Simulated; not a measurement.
Theory: DFT PBE, scalar-relativistic, plane waves, PAW. All cells share a 420 eV cutoff and Γ-centred k meshes spaced at most about 0.3 Å⁻¹ (2π included). No spin polarisation.

The zero of energy is the elements' standard structures at the same level; no fitted shifts are applied.

These are static total energies at zero pressure. Kohn–Sham gaps at this level usually fall short of measured ones. The reference form of Se is held partly by dispersion forces, which this level lacks.

The competitors are the elements and 9 reference phases of this chemical system (from databases or known types, among them CdSe, CdSe2, Zn3Cd, Zn3CdSe4, Zn4CdSe5, ZnCd3Se4, ZnCdSe2, ZnSe), relaxed at the same level; other known phases may be missing.

Question: Suggest a crystal containing Zn, Cd and Se that lies within 0.1 eV/atom of the hull of database phases or under it, with a gap near 0.6 eV.

Answer: ZnCd₂Se₃, space group P3m1 (No. 156), at -0.635 eV/atom against the elements, with a gap of 0.57 eV on its mesh. Zn on its first site has 4 Se at 2.48–2.57 Å; around Zn on its second site lie 4 Se at 2.48–2.57 Å; around Cd on its first site lie 4 Se at 2.65–2.67 Å; Se on its first site has 4 Cd at 2.65–2.67 Å; 8 more sites not described.

```yaml
crystal:
  lattice:
    - [4.26192, 0.00000, 0.00000]
    - [-2.13096, 3.69093, 0.00000]
    - [0.00000, 0.00000, 21.08848]
  atoms:
    - { symbol: Zn, position: [0.00000, 0.00000, 0.50479] }
    - { symbol: Zn, position: [0.00000, 0.00000, 0.83122] }
    - { symbol: Cd, position: [0.66667, 0.33333, 0.99570] }
    - { symbol: Cd, position: [0.66667, 0.33333, 0.34305] }
    - { symbol: Cd, position: [0.66667, 0.33333, 0.66946] }
    - { symbol: Cd, position: [0.00000, 0.00000, 0.16928] }
    - { symbol: Se, position: [0.66667, 0.33333, 0.12233] }
    - { symbol: Se, position: [0.66667, 0.33333, 0.47012] }
    - { symbol: Se, position: [0.66667, 0.33333, 0.79654] }
    - { symbol: Se, position: [0.00000, 0.00000, 0.29590] }
    - { symbol: Se, position: [0.00000, 0.00000, 0.62258] }
    - { symbol: Se, position: [0.00000, 0.00000, 0.94902] }
```

The lowest competing mixture:

```tsv
phase	space group	source	share of atoms	ΔE_f (eV/atom)
CdSe	F-43m (No. 216)	Materials Project	0.6667	-0.633
ZnSe	F-43m (No. 216)	Materials Project	0.3333	-0.713
```

The candidate lies 25 meV/atom above it (24 meV/atom from unrounded values). The candidate matches no cell in the subsets of the Crystallography Open Database and the Materials Project at hand. Such a margin is small enough for a metastable phase. Whether it is a true minimum wasn't tested by phonons. Other answers may fit too; this one was computed.
